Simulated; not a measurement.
## What settings do to one calculation: Zr started on a B site in zincblende BN, 32 atoms, charge +1

unnamed code (PAW, plane waves), atoms fixed. The base input:

```yaml
crystal:
  lattice:
    - [7.211591, 0.000000, 0.000000]
    - [0.000000, 7.211591, 0.000000]
    - [0.000000, 0.000000, 3.605795]
  atoms:
    - { symbol: B, position: [0.998204, 0.994003, 0.014513] }
    - { symbol: B, position: [0.003269, 0.503623, 0.006173] }
    - { symbol: B, position: [0.510980, 0.999268, 0.001581] }
    - { symbol: B, position: [0.252609, 0.253133, 0.977490] }
    - { symbol: B, position: [0.254332, 0.754178, 0.980279] }
    - { symbol: B, position: [0.752408, 0.252800, 0.994646] }
    - { symbol: B, position: [0.743058, 0.760268, 0.007723] }
    - { symbol: B, position: [0.238411, 0.004953, 0.497172] }
    - { symbol: B, position: [0.249659, 0.500355, 0.518514] }
    - { symbol: B, position: [0.747742, 0.004945, 0.539049] }
    - { symbol: B, position: [0.755079, 0.499194, 0.517752] }
    - { symbol: B, position: [0.986932, 0.243536, 0.506897] }
    - { symbol: B, position: [0.999151, 0.752236, 0.499419] }
    - { symbol: B, position: [0.499226, 0.250599, 0.501730] }
    - { symbol: B, position: [0.500617, 0.752772, 0.513005] }
    - { symbol: Zr, position: [0.497430, 0.505468, 0.012065] }
    - { symbol: N, position: [0.130365, 0.127801, 0.261960] }
    - { symbol: N, position: [0.126821, 0.628118, 0.273417] }
    - { symbol: N, position: [0.624472, 0.124674, 0.236083] }
    - { symbol: N, position: [0.626759, 0.618903, 0.244932] }
    - { symbol: N, position: [0.364836, 0.370494, 0.244602] }
    - { symbol: N, position: [0.366393, 0.872948, 0.230046] }
    - { symbol: N, position: [0.882670, 0.373589, 0.254435] }
    - { symbol: N, position: [0.864823, 0.874470, 0.259505] }
    - { symbol: N, position: [0.369009, 0.120189, 0.757661] }
    - { symbol: N, position: [0.378949, 0.638848, 0.748676] }
    - { symbol: N, position: [0.878149, 0.128569, 0.725646] }
    - { symbol: N, position: [0.872599, 0.627457, 0.748150] }
    - { symbol: N, position: [0.126881, 0.377815, 0.761461] }
    - { symbol: N, position: [0.135606, 0.869423, 0.757176] }
    - { symbol: N, position: [0.615392, 0.378722, 0.762608] }
    - { symbol: N, position: [0.619406, 0.873526, 0.736817] }
  symmetry: { detect: false }
kpoints:
  mp_grid: { grid: [1, 1, 1], shift: [0.25, 0.25, 0.25] }
hamiltonian:
  xc: pbesol
total_charge: 1
scf:
  occupations: { method: fermi_dirac, width: 0.01 }
output:
  forces: true
  eigenvalues: true
  populations: true
  charged_corrections: { epsilon: 7.1 }
  eigenstates: { kpoints: [[0.25, 0.25, 0.25]], e_range: [-6.0, 6.0], localisation: true }
```

Command:

```sh
dft run in.yaml --threads 2 --pin off --max-ram 20900MiB --runs-dir r --events-out ev --progress --plain
```

It converged in 7 iterations and 4.3 s of wall time on 2 threads of an EPYC 7R13 processor, on a host shared with other runs; peak host memory 0.64 GiB; largest force component 21.09 eV/Å. The cutoff was the default, 420 eV. The base isn't a converged reference: it has few k points, and its atoms are unrelaxed, some of them close together, so close that their PAW spheres overlap, which can drive the changes below. Each run below changes the keys shown and caps the iterations.

| run | changed | ending | iterations | free energy less the base (meV per atom) | rms change of forces (eV/Å) | change of pressure (GPa) | wall time (s, shared host) |
| --- | --- | --- | --- | --- | --- | --- | --- |
| 1 | accuracy high, mixing beta 1.5, max_iter 100 | refused | – | – | – | – | – |
| 2 | xc_grid 1 (2 is the default), max_iter 100, total_charge -1 | converged | 8 | other zero | 1.308 | – | 2 CPU |
| 3 | n_extra_bands 0, max_iter 100, total_charge 3 | refused | – | – | – | – | – |
| 4 | ecutwfc 120 eV, max_iter 100 | converged | 9 | 9939.6 | 2.068 | – | 1.2 CPU |
| 5 | ecutrho_ratio 1, max_iter 100 | converged | 8 | 5.0 | 0.156 | – | 1.7 CPU |
| 6 | max_iter 80, k points a 2×2×1 mesh centred on Γ | converged | 8 | 6.5 | 0.734 | – | 2.2 GPU |
| 7 | width 2.0 eV, max_iter 80 | converged | 6 | -535.2 | 1.183 | – | 3.9 CPU |
| 8 | dr2_threshold 0.0001, max_iter 90, total_charge 0 | converged | 6 | other zero | 0.709 | – | 2.2 CPU |
| 9 | dr2_threshold 0.001, max_iter 80, total_charge 3 | converged | 8 | other zero | 0.773 | – | 3.8 CPU |
| 10 | xc_grid 3 (2 is the default), max_iter 70 | converged | 7 | 0.0 | 0.000 | – | 2.4 CPU |

«Other zero»: another functional, charge or dispersion term moves the zero of energy, so the difference says nothing of accuracy.

Q: Which changes leave the result alone, and which of the same physical model moves the forces most?

A: The forces move by under 0.002 eV/Å in run 10. Run 4 (ecutwfc 120 eV, max_iter 100) moves them most among the runs with the same functional, charge and dispersion term, by 2.068 eV/Å.

Q: Why did some runs give no result?

A: - run 1: invalid value for `scf.mixing.beta`: must be finite and in (0, 1]; got 1.5
- run 3: inconsistent input (scf.n_extra_bands, scf.occupations.method): n_bands = 67 leaves no empty band above the 67 bands per channel that the deck's 134 electrons occupy, and the occupations search for the Fermi level (a smearing at a finite width, or …
